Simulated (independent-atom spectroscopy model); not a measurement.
k-ratios are calculated against notional pure-element standards by Monte Carlo with 8000 tracks; absorption is included, secondary fluorescence is not, and H to Be give no line.

Q: At 20 keV and take-off angle 40° a compound of density 5.727 g/cm³ gives the k-ratios Zn Kα 0.305, Se Lα 0.432. It holds only these elements. What is its simplest formula?

A: The composition follows by iterating the matrix correction: ZnSe₂, with mass fractions Zn 29.3 %, Se 70.7 %. The matrix corrections, mass fraction over k-ratio, are Zn 0.96, Se 1.64; the escaping fractions of the generated X-rays are Zn 0.98, Se 0.40.

Run: 0.69 s of CPU time on 1 thread of Intel(R) Xeon(R) Processor @ 2.60GHz (shared host), peak memory 0.87 GiB. The time includes the standards where they had not yet been cached.
